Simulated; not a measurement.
Input and command of a calculation (plane waves; scalar-relativistic PAW potentials unless the input names others):

```yaml
crystal:
  lattice:
    - [-4.8307861639, 4.8307861639, -4.8307861639]
    - [4.8307861639, -4.8307861639, -4.8307861639]
    - [-4.8307861639, -4.8307861639, 4.8307861639]
  atoms:
    - { symbol: Fe, position: [0.0, 0.25, 0.75], spin: 1.0 }
    - { symbol: Ca, position: [0.7518485067, 0.25, 0.9981514933] }
    - { symbol: Ca, position: [0.5, 0.25, 0.25] }
    - { symbol: Ca, position: [0.2481514933, 0.0018485067, 0.75] }
    - { symbol: Ca, position: [0.2481514933, 0.25, 0.5018485067] }
    - { symbol: Ca, position: [1.0, 1.0018485067, 0.9981514933] }
    - { symbol: Ca, position: [0.7518485067, 0.0018485067, 0.2536970135] }
    - { symbol: Ca, position: [0.5, 0.75, 0.75] }
    - { symbol: Ca, position: [0.5036970135, 0.0018485067, 0.5018485067] }
    - { symbol: Ca, position: [0.2481514933, 0.7463029865, 0.9981514933] }
    - { symbol: Ca, position: [0.0, 0.75, 0.25] }
    - { symbol: Ca, position: [0.7518485067, 0.4981514933, 0.75] }
    - { symbol: Ca, position: [0.7518485067, 0.7536970135, 0.5018485067] }
    - { symbol: Ca, position: [0.4963029865, 0.4981514933, 0.9981514933] }
    - { symbol: Ca, position: [0.2481514933, 0.4981514933, 0.2463029865] }
    - { symbol: Ca, position: [0.0, 0.4981514933, 0.5018485067] }
    - { symbol: O, position: [0.7705408573, 0.25, 0.5205408573] }
    - { symbol: O, position: [0.5, 0.25, 0.75] }
    - { symbol: O, position: [0.2294591427, 0.25, -0.0205408573] }
    - { symbol: O, position: [0.0, 0.0205408573, 0.5205408573] }
    - { symbol: O, position: [0.0, 0.25, 0.25] }
    - { symbol: O, position: [0.7705408573, 0.0205408573, 0.75] }
    - { symbol: O, position: [0.5, 0.0, 0.0] }
    - { symbol: O, position: [0.25, 0.75, 0.5] }
    - { symbol: O, position: [0.25, 0.0, 0.25] }
    - { symbol: O, position: [0.0, 0.75, 0.75] }
    - { symbol: O, position: [0.75, 0.75, 0.0] }
    - { symbol: O, position: [0.5, 0.5, 0.5] }
    - { symbol: O, position: [0.5, 0.75, 0.25] }
    - { symbol: O, position: [0.2294591427, 0.4794591427, 0.75] }
    - { symbol: O, position: [0.0, 0.4794591427, -0.0205408573] }
    - { symbol: O, position: [0.75, 0.5, 0.25] }
  host:
    lattice:
      - [0.0, 2.4153930819, 2.4153930819]
      - [2.4153930819, 0.0, 2.4153930819]
      - [2.4153930819, 2.4153930819, 0.0]
    atoms:
      - { symbol: Ca, position: [0.0, 0.0, 0.0] }
      - { symbol: O, position: [0.5, 0.5, 0.5] }
total_charge: 1
basis:
  ecutwfc: 420
  xc_grid: 2
kpoints:
  mp_grid: { grid: [2, 2, 2], shift: [0.5, 0.5, 0.5] }
hamiltonian:
  xc: pbe
  dispersion: d4
scf:
  occupations: { method: gaussian, width: 0.01 }
  initial_density: { chi_scale: 0.1 }
output:
  forces: true
  eigenvalues: true
magnetization:
  spin_polarized: true
relax:
  adjacent_minimum: "off"
  f_tol: 0.025
  max_steps: 45
```

```bash
dft run input.yaml --threads 4 --pin off --max-ram 6144MiB --backend cpu --events-out ev --progress --plain --runs-dir out
```

Abridged log:
```
Pseudopotentials: kind: paw
Pseudopotential: Fe, paw, valence charge 16, recommended cutoff 420 eV (normal)
Pseudopotential: Ca, paw, valence charge 10, recommended cutoff 420 eV (normal)
Pseudopotential: O, paw, valence charge 6, recommended cutoff 420 eV (normal)
Functional definition: PBE
Crystal: 32 atoms, lattice volume = 450.934 Å³
Basis set: ecut = 420 eV, 8781 PW (Γ), exchange–correlation on 120×120×120 points (8 copies of the dense FFT grid, shifted against one another)
Bands: 163, of which v1, the nominal top of the filled ones, is band 131 counted from 1 (130 counted from 0)
Symmetry: 48 space group operations
Space group: Im-3m (ITA 229), of the structure as read, at distance tolerance 7.7e-5 Å
Magnetic group: BNS 229.140 (UNI 1642), of the structure as read, at distance tolerance 7.7e-5 Å
k-points: 2 of 8
Initial density: superposition of atomic densities (chi_scale 0.1, normalization cell, long waves kept (reshape's long-wave potential 0.18 eV rms))
Starting moments: Σ|m| = 1 μB on 1 of 32 sites
Initial wavefunctions: pseudopotential atomic-orbital guess
Functional: x = pbe(κ = 0.804, μ = 0.21951497), c = pbe(β = 0.06672455)
SCF iter   1: F=—  HF=-40888.259507 eV  |F-HF|=—  |Δ(HF+E_count)|=         —  Δρ=5.52e-2 (↑5.52e-2 ↓5.41e-2) dr2=5.97e1  dr2_m=1.76e-1  M=1.000 μB ∫|m|=1.530 μB  β_m=0.30  ethr=3.10e-3  ⟨swp⟩=7.8  Hψ=2842  notcnv=0  defer=47
Mixer restart at iter 1: flushing history
spin=Collinear: Kerker preconditioning applied to the charge; magnetization (m = ρ↑ − ρ↓) channel mixes plain (no charge-response kernel on spin).
SCF iter   2: F=—  HF=-40878.793531 eV  |F-HF|=—  |Δ(HF+E_count)|=    9.47e0  Δρ=2.62e-2 (↑2.62e-2 ↓2.48e-2) dr2=1.57e1  dr2_m=4.20e-2  M=1.002 μB ∫|m|=1.354 μB  β_m=0.40  ethr=3.10e-3  ⟨swp⟩=3.5  Hψ=1286  notcnv=0  defer=108
spin=Collinear: Resta preconditioning applied to the charge; magnetization (m = ρ↑ − ρ↓) channel mixes plain (no charge-response kernel on spin).
SCF iter   3: F=—  HF=-40875.456608 eV  |F-HF|=—  |Δ(HF+E_count)|=    3.34e0  Δρ=1.31e-2 (↑1.31e-2 ↓1.20e-2) dr2=3.70e0  dr2_m=4.52e-3  M=1.000 μB ∫|m|=1.303 μB  β_m=0.56  ethr=3.10e-3  ⟨swp⟩=2.2  Hψ=1007  notcnv=0  defer=108
SCF iter   4: F=—  HF=-40875.168903 eV  |F-HF|=—  |Δ(HF+E_count)|=   2.88e-1  Δρ=8.22e-3 (↑8.22e-3 ↓6.61e-3) dr2=7.69e-1  dr2_m=4.16e-3  M=1.000 μB ∫|m|=1.268 μB  β_m=0.52  ethr=1.42e-3  ⟨swp⟩=2.5  Hψ=1300  notcnv=0  defer=108
SCF iter   5: F=—  HF=-40875.058683 eV  |F-HF|=—  |Δ(HF+E_count)|=   1.10e-1  Δρ=3.44e-3 (↑3.11e-3 ↓3.44e-3) dr2=1.87e-1  dr2_m=8.61e-4  M=1.000 μB ∫|m|=1.291 μB  β_m=0.61  ethr=2.95e-4  ⟨swp⟩=3.0  Hψ=1254  notcnv=0  defer=108
SCF iter   6: F=—  HF=-40878.230874 eV  |F-HF|=—  |Δ(HF+E_count)|=         —  Δρ=5.76e-2 (↑5.76e-2 ↓5.71e-2) dr2=5.54e-1  dr2_m=1.28e1  M=5.000 μB ∫|m|=5.008 μB  β_m=1.00  ethr=7.16e-5  ⟨swp⟩=2.0  Hψ=976  notcnv=0  defer=108
   ...
  atom  19  O     -0.01571484     0.00000000     0.00000000
  atom  20  O      0.00000000     0.01571484     0.00000000
  atom  21  O      0.00000000     0.00000000     0.00000000
  atom  22  O      0.00000000     0.00000000     0.01571484
  atom  23  O      0.00000000     0.00000000     0.00000000
  atom  24  O      0.00000000     0.00000000     0.00000000
  atom  25  O      0.00000000     0.00000000     0.00000000
  atom  26  O      0.00000000     0.00000000     0.00000000
  atom  27  O      0.00000000     0.00000000     0.00000000
  atom  28  O      0.00000000     0.00000000     0.00000000
  atom  29  O      0.00000000     0.00000000     0.00000000
  atom  30  O      0.00000000     0.00000000    -0.01571484
  atom  31  O      0.00000000    -0.01571484     0.00000000
  atom  32  O      0.00000000     0.00000000     0.00000000
--- Relaxed structure (2 steps of the walk, 2 accepted, 0 SCFs on fresh bases) ---
  F+E_penalty+E_count = -40876.64978709 eV   max|allowed force component| = 1.571e-2 eV/Å
  atoms:
    - { symbol: Fe, position: [0.0, 0.25000000, 0.75] }
    - { symbol: Ca, position: [0.75184850, 0.25000000, 0.99815149] }
    - { symbol: Ca, position: [0.49999999, 0.24999999, 0.25] }
    - { symbol: Ca, position: [0.24815149, 0.00184850, 0.75] }
    - { symbol: Ca, position: [0.24815149, 0.25, 0.50184850] }
    - { symbol: Ca, position: [0.99999999, 1.00184850, 0.99815149] }
    - { symbol: Ca, position: [0.75184850, 0.00184850, 0.25369701] }
    - { symbol: Ca, position: [0.49999999, 0.74999999, 0.74999999] }
    - { symbol: Ca, position: [0.50369701345, 0.00184850, 0.50184850] }
    - { symbol: Ca, position: [0.24815149, 0.74630298, 0.99815149] }
    - { symbol: Ca, position: [0.0, 0.75, 0.25000000] }
    - { symbol: Ca, position: [0.75184850, 0.49815149, 0.74999999] }
    - { symbol: Ca, position: [0.75184850, 0.75369701, 0.50184850] }
    - { symbol: Ca, position: [0.49630298, 0.49815149, 0.99815149] }
    - { symbol: Ca, position: [0.24815149, 0.49815149, 0.24630298] }
    - { symbol: Ca, position: [0.0, 0.49815149, 0.50184850] }
    - { symbol: O, position: [0.77054085, 0.25000000, 0.5205408573] }
    - { symbol: O, position: [0.5, 0.24999999, 0.75] }
    - { symbol: O, position: [0.2294591427, 0.25, -0.0205408573] }
    - { symbol: O, position: [0.0, 0.02054085, 0.52054085] }
    - { symbol: O, position: [ 0.0, 0.25, 0.25] }
    - { symbol: O, position: [0.77054085, 0.02054085, 0.74999999] }
    - { symbol: O, position: [0.5, 0.0, 0.0] }
    - { symbol: O, position: [0.25000000, 0.74999999, 0.49999999] }
    - { symbol: O, position: [0.25, 0.0, 0.25] }
    - { symbol: O, position: [ 0.0, 0.74999999, 0.74999999] }
    - { symbol: O, position: [0.74999999, 0.74999999,  0.0] }
    - { symbol: O, position: [0.5, 0.5, 0.5] }
    - { symbol: O, position: [0.49999999, 0.74999999, 0.24999999] }
    - { symbol: O, position: [0.22945914, 0.47945914, 0.75] }
    - { symbol: O, position: [0.0, 0.4794591427, -0.02054085] }
    - { symbol: O, position: [0.74999999, 0.49999999, 0.24999999] }
```

Apart from outputs and empty bands, the input differs from a reference run on usual settings in hamiltonian.dispersion: not typed → "d4"; scf.initial_density.chi_scale: not typed → 0.1. The reference, at the same start, ended its own course with largest force 0.002 eV/Å, gap on the mesh 1.26 eV. This run converged in 19 SCF iterations over all its steps (reference: 19) with an energy at zero smearing 159 meV/atom below the reference's (the Hamiltonian itself differs), largest force 0.016 eV/Å, gap on the mesh 1.26 eV.

No Hubbard U is used, which oxides and halides of open 3d shells often need for their gap.

Time: 14 s on 4 threads of Intel(R) Xeon(R) Platinum 8488C (Sapphire Rapids), with other jobs on the host, peak memory 1.7 GiB.